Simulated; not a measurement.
# Formation energy of ThAs in the rocksalt structure

Method: PBEsol, scalar-relativistic; no spin polarisation; PAW, 420 eV, Γ-centred 10×10×10 mesh, 0.05 eV Gaussian smearing. The datasets are the program's generated set soft_2.

The start was a prototype's sites filled with these elements; the Crystallography Open Database holds the compound in this structure.

It takes space group Fm-3m (No. 225, cubic). Conventional cell: a = 5.944 Å, b = 5.944 Å, c = 5.944 Å, α = 90.00°, β = 90.00°, γ = 90.00°. Th (site symmetry m-3m) has 6 As at 2.97 Å as nearest neighbours. As (site symmetry m-3m) has 6 Th at 2.97 Å as nearest neighbours. (Shells end 15 % past the nearest neighbour.)

The elements were computed in their standard states with the same datasets, cutoff and functional (metals past bismuth relaxed, though not below 94.5 % of their measured volumes, the rest of the way estimated from pressure and bulk modulus). Total energies depend on the potentials used, so only differences within one code and one set of settings carry meaning.

Energy of the relaxed cell (2 atoms, smearing extrapolated to zero): -17871.924 eV. Elements, in eV/atom: Th -13056.138, As -4813.023.

**Question.** What is the formation energy?

**Answer.** [-17871.924 − (1 × -13056.138 + 1 × -4813.023)] / 2 = -1.38 eV/atom, or -133 kJ per mole of atoms.

The value is for 0 K, without zero-point energy. A negative value shows stability against the elements alone, not against other compounds or structures.

The calculation's cell holds 27 valence electrons, an odd number. Without magnetic order each band takes two, so one stays part-filled and the crystal must be a metal. (Only strong correlation, outside this picture, could make a Mott insulator of it.) A formal count (Th⁴⁺, As³⁻) leaves 1 electron a formula unit beyond the anions' closed shells. It goes into the bands above the anion p states, which fits the metal found.

These numbers lack spin–orbit coupling. Spin polarisation wasn't tried.

Run times: 5 of the runs behind this (PBEsol single point; inputs of 2 atoms) needed 0.92 to 2.9 s of wall time each (median 1.2 s), on 4 threads (processor not recorded). The program was a development build.
